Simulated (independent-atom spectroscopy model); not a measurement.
**X-ray reflectivity of Ti / MgO**

Model calculation of the specular X-ray reflectivity by Parratt recursion with Névot-Croce roughness and Henke factors; no beam divergence or background; θ is the grazing angle of incidence, not 2θ. Photon energy 10000 eV; layers from the top.

```csv
layer,density (g/cm³),thickness (nm),roughness of its top (nm)
Ti,3.95,5.11,0.59
MgO,3.58,substrate,0.52
```

(θ (°), log₁₀ R): (0.100, -0.02), (0.150, -0.04), (0.200, -0.07), (0.250, -0.95), (0.300, -1.47), (0.350, -1.81), (0.400, -2.09), (0.450, -2.33), (0.500, -2.55), (0.550, -2.76), (0.600, -2.97), (0.650, -3.17), (0.700, -3.37), (0.750, -3.55), (0.800, -3.72), (0.850, -3.87), (0.900, -4.01), (0.950, -4.13), (1.000, -4.24), (1.050, -4.35), (1.100, -4.46), (1.150, -4.58), (1.200, -4.71), (1.250, -4.85), (1.300, -5.00), (1.350, -5.16), (1.400, -5.32), (1.450, -5.47), (1.500, -5.62), (1.550, -5.74), (1.600, -5.86), (1.650, -5.96), (1.700, -6.06), (1.750, -6.16), (1.800, -6.27), (1.850, -6.39), (1.900, -6.53), (1.950, -6.68), (2.000, -6.85), (2.050, -7.03), (2.100, -7.20), (2.150, -7.38), (2.200, -7.54), (2.250, -7.68), (2.300, -7.79), (2.350, -7.90), (2.400, -8.00), (2.450, -8.11), (2.500, -8.24), (2.550, -8.38), (2.600, -8.54), (2.650, -8.72), (2.700, -8.92)

The reflectivity stays below one half from 0.25° on. Away from its ends the grid shows no minima deeper than 0.02 in log₁₀ R, and log₁₀ R is -8.9 at 2.7°.
